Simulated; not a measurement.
V$_{3}$Si (A15, Cr3Si type)

```xyz
8
Lattice="4.6776 0.0000 0.0000 0.0000 4.6776 0.0000 0.0000 0.0000 4.6776" Properties=species:S:1:pos:R:3 pbc="T T T"
V      1.1694     0.0000     2.3388
V      3.5082     0.0000     2.3388
V      0.0000     2.3388     1.1694
V      0.0000     2.3388     3.5082
V      2.3388     1.1694     0.0000
V      2.3388     3.5082     0.0000
Si     0.0000     0.0000     0.0000
Si     2.3388     2.3388     2.3388
```

The slice is a {100} plane (indices of the conventional cell) through the point (0.500, 0.750, 0.000) (fractional), spanned by u = [100] and v = [010] in vectors of this cell: u (4.68 Å) and v (4.68 Å, at 90° to u). It covers one period; positions are fractions (u, v).

Calculation: r2SCAN (plane waves to 500 eV, PAW, scalar-relativistic). k mesh 10×10×10. These are valence fields of a PAW run, semicore shells included where kept as valence: close to a nucleus they are smooth pseudo fields. Relaxed V3Si ends ferromagnetic. V3Si was relaxed with its symmetry unable to fall. The magnetic order is the one the run started from; other orders were not tried.

Three fields on this plane, each scaled to ten steps between its own extremes (0 low, 9 high; the total valence density on a logarithmic scale, the potential cut 8 eV below its top; x marks points blanked near nuclei; v = 0 in the bottom row):

Map A
```
|xxxxxx01467777777776410xxxxx|
|xxxxxx02566655555666520xxxxx|
|xxxxxx14666543334566641xxxxx|
|xxxxx1356654332334566531xxxx|
|xxxx125776533222335677521xxx|
|2222357876432222234678753222|
|2223467876432222234678764322|
|2222357876432222234678753222|
|xxxx125776533222335677521xxx|
|xxxxx1356654332334566531xxxx|
|xxxxxx14666543334566641xxxxx|
|xxxxxx02566655555666520xxxxx|
|xxxxxx01467777777776410xxxxx|
|xxxxxx01478999999987410xxxxx|
|xxxxxx01479999999997410xxxxx|
|xxxxxx02589xxxxxxx98520xxxxx|
|xxxxxx0368xxxxxxxxx8630xxxxx|
|xxxxx0158xxxxxxxxxxx8510xxxx|
|xxxx01479xxxxxxxxxxx97410xxx|
|222124689xxxxxxxxxxx98642122|
|222235799xxxxxxxxxxx99753222|
|222124689xxxxxxxxxxx98642122|
|xxxx01479xxxxxxxxxxx97410xxx|
|xxxxx0158xxxxxxxxxxx8510xxxx|
|xxxxxx0368xxxxxxxxx8630xxxxx|
|xxxxxx02589xxxxxxx98520xxxxx|
|xxxxxx01479999999997410xxxxx|
|xxxxxx01478999999987410xxxxx|
```

Map B
```
|xxxxxx05899876667899850xxxxx|
|xxxxxx16899876667899861xxxxx|
|xxxxxx47898765556789874xxxxx|
|xxxxx2689876543456789862xxxx|
|xxxx258998753212357899852xxx|
|0002579998642101246899975200|
|0024689998642000246899986420|
|0002579998642101246899975200|
|xxxx258998753212357899852xxx|
|xxxxx2689876543456789862xxxx|
|xxxxxx47898765556789874xxxxx|
|xxxxxx16899876667899861xxxxx|
|xxxxxx05899876667899850xxxxx|
|xxxxxx04788765456788740xxxxx|
|xxxxxx04776420002467740xxxxx|
|xxxxxx04652xxxxxxx25640xxxxx|
|xxxxxx2442xxxxxxxxx2442xxxxx|
|xxxxx1453xxxxxxxxxxx3541xxxx|
|xxxx14551xxxxxxxxxxx15541xxx|
|000246640xxxxxxxxxxx04664200|
|001356640xxxxxxxxxxx04665310|
|000246640xxxxxxxxxxx04664200|
|xxxx14551xxxxxxxxxxx15541xxx|
|xxxxx1453xxxxxxxxxxx3541xxxx|
|xxxxxx2442xxxxxxxxx2442xxxxx|
|xxxxxx04652xxxxxxx25640xxxxx|
|xxxxxx04776420002467740xxxxx|
|xxxxxx04788765456788740xxxxx|
```

Map C
```
|xxxxxx96432111111123469xxxxx|
|xxxxxx86543222222234568xxxxx|
|xxxxxx76543333333334567xxxxx|
|xxxxx6665443444443445666xxxx|
|xxxx455554445666544455554xxx|
|9865445554445787544455544568|
|8765445554456787654455544567|
|9865445554445787544455544568|
|xxxx455554445666544455554xxx|
|xxxxx6665443444443445666xxxx|
|xxxxxx76543333333334567xxxxx|
|xxxxxx86543222222234568xxxxx|
|xxxxxx96432111111123469xxxxx|
|xxxxxx96421100000112469xxxxx|
|xxxxxx74211000000011247xxxxx|
|xxxxxx43100xxxxxxx00134xxxxx|
|xxxxxx2100xxxxxxxxx0012xxxxx|
|xxxxx2100xxxxxxxxxxx0012xxxx|
|xxxx32100xxxxxxxxxxx00123xxx|
|986432100xxxxxxxxxxx00123468|
|886432100xxxxxxxxxxx00123468|
|986432100xxxxxxxxxxx00123468|
|xxxx32100xxxxxxxxxxx00123xxx|
|xxxxx2100xxxxxxxxxxx0012xxxx|
|xxxxxx2100xxxxxxxxx0012xxxxx|
|xxxxxx43100xxxxxxx00134xxxxx|
|xxxxxx74211000000011247xxxxx|
|xxxxxx96421100000112469xxxxx|
```

### Question
Assign the maps to these fields: ELF of the up spins; spin density, up minus down; electrostatic potential energy of an electron, from the cell's mean.

### Answer
A is the ELF of the up spins; B is the electrostatic potential energy of an electron, from the cell's mean; C is the spin density, up minus down.
